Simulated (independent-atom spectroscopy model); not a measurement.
Simulated characterisation of La₃Te₄

Density 6.919 g/cm³ (from a cell in the Crystallography Open Database); formula mass 927 g/mol; mass fractions La 45.0 %, Te 55.0 %.

**Electron mean free paths.** Calculated: TPP-2M for λ, Dirac partial waves of free atoms for elastic scattering, and the effective attenuation length L = λ(1 − 0.738 ω), ω being the single-scattering albedo. The TPP-2M gap parameter is set to 0, which shortens the paths if the solid is an insulator. Both formulas are extrapolated above 2 keV.

TPP-2M valence count per formula unit: 51; free-electron plasmon energy 17.8 eV.

```
energy (eV)  inelastic λ (nm)  elastic (nm)  transport (nm)  albedo  attenuation length (nm)
        100             0.516         0.383            1.27   0.289                    0.406
        453              1.14         0.645            2.48   0.316                    0.878
        567              1.34         0.713            2.97   0.310                     1.03
        700              1.56         0.788            3.60   0.302                     1.21
       1200              2.33          1.03            6.44   0.265                     1.87
       1400              2.62          1.12            7.70   0.254                     2.13
       2000              3.47          1.35            11.9   0.225                     2.89
      10000              13.1          3.48             115   0.102                     12.1
```

**Electron-excited X-ray lines.** Simulated for a thin foil from relativistic binary-encounter-Bethe cross sections with tabulated yields, Coster-Kronig feeding and branching; no absorption or detector response. Only a fixed set of main lines is modelled (Kα, Kβ; from Sc Lℓ, Lη, Lα, Lβ1-4,6,15, Lγ1-3; from Gd Mα and Mβ, which are rough), and Siegbahn partners within 80 eV are merged at their weighted mean. Lines under 0.5 % are left out.

Conditions: 200 keV beam, spectrum up to 20 keV.

Peaks as energy (keV) (assignment, relative intensity): 3.335 (Te Lℓ, 3.8), 3.606 (Te Lη, 1.3), 3.768 (Te Lα1,2, 100.0), 4.029 (Te Lβ1, 45.1), 4.101 (Te Lβ3,4, 18.5), 4.121 (La Lℓ, 3.0), 4.173 (Te Lβ6, 0.79), 4.302 (Te Lβ2,15, 13.3), 4.529 (La Lη, 0.93), 4.572 (Te Lγ1, 6.1), 4.649 (La Lα1,2, 76.1), 4.829 (Te Lγ2,3, 3.9), 5.042 (La Lβ1, 33.7), 5.062 (La Lβ4, 5.2), 5.143 (La Lβ3, 7.9), 5.212 (La Lβ6, 0.67), 5.384 (La Lβ2,15, 12.4), 5.792 (La Lγ1, 5.6), 6.069 (La Lγ2,3, 3.1).

**X-ray fluorescence.** Calculated with the Sherman equation for a thick sample under monochromatic light: primary fluorescence only, ideal detector. Only a fixed set of main lines is modelled (Kα, Kβ; from Sc Lℓ, Lη, Lα, Lβ1-4,6,15, Lγ1-3; from Gd Mα and Mβ, which are rough), and Siegbahn partners within 80 eV are merged at their weighted mean. Lines under 1 keV or 0.3 % are left out.

Conditions: 17.479 keV photons, incidence 60°, take-off 40° from the surface.

```
energy (keV)  assignment  relative intensity  depth (μm)
       3.335       Te Lℓ                 2.7         1.5
       3.606       Te Lη                 1.4         1.8
       3.768    Te Lα1,2                93.9         2.0
       4.029      Te Lβ1                63.4         2.3
       4.101    Te Lβ3,4                46.3         2.4
       4.121       La Lℓ                 6.8         2.4
       4.173      Te Lβ6                0.94         2.5
       4.302   Te Lβ2,15                17.1         2.7
       4.529       La Lη                 1.9         1.6
       4.572      Te Lγ1                 6.2         1.6
       4.649    La Lα1,2               100.0         1.4
       4.829    Te Lγ2,3                 6.0         1.5
       5.042      La Lβ1                63.2         1.5
       5.062      La Lβ4                14.0         1.5
       5.143      La Lβ3                22.3         1.6
       5.212      La Lβ6                 1.0         1.6
       5.384   La Lβ2,15                20.6         1.7
       5.792      La Lγ1                11.1         1.5
       6.069    La Lγ2,3                 8.5         1.5
```

The depth is the 1/e sampling depth of each line in this geometry.
